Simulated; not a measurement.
Energy landscape near a TiPd structure

All numbers below come from DFT PBEsol, scalar-relativistic, plane waves, PAW.

Plane waves to 420 eV, a k mesh through Γ of 14×14×10 on the computed 2-atom cell and Gaussian smearing (0.10 eV); no spin polarisation.

Reference cell:

```yaml
crystal:
  lattice:
    - [2.81471, 0.00000, 0.00000]
    - [0.00000, 2.81471, 0.00000]
    - [0.00000, 0.00000, 3.86576]
  atoms:
    - { symbol: Ti, position: [0.00000, 0.00000, 0.00000] }
    - { symbol: Pd, position: [0.50000, 0.50000, 0.50000] }
```

Each variant moves atoms of this cell by the vectors given, if any (Å), and then applies a symmetric strain (tensor components, Cartesian axes). The reference cell isn't relaxed at this level. Energies are per atom at zero smearing, counted from the lowest variant. Pressure is positive in compression.

1. no strain; moves: Ti1 (-0.043, -0.012, 0.004)
2. no strain; moves: Pd2 (0.375, 0.000, 0.000)
3. strain (xx yy zz yz xz xy, %) -3.21 -3.60 -4.83 1.00 0.00 0.00; moves: Ti1 (-0.150, 0.000, 0.000); Pd2 (0.150, 0.000, 0.000)

| result | ΔE (meV/atom) | P (GPa) | largest force (eV/Å) |
| --- | --- | --- | --- |
| A | 184.6 | 24.94 | 1.41 |
| B | 100.8 | 0.24 | 1.09 |
| C | 0.0 | -3.87 | 0.13 |

Q: Which variant gave which result?

A: A is 3, B is 2, C is 1. 

Timing: 3 timed runs behind this (PBEsol single point; inputs of 2 atoms) needed 27 to 70 s of wall time each, on one thread (processor not recorded). Launch command: `dft run input.yaml --threads 1 --pin off --max-ram 1331MiB --backend cpu --events-out ev --progress --plain --runs-dir out`. The program was a development build.
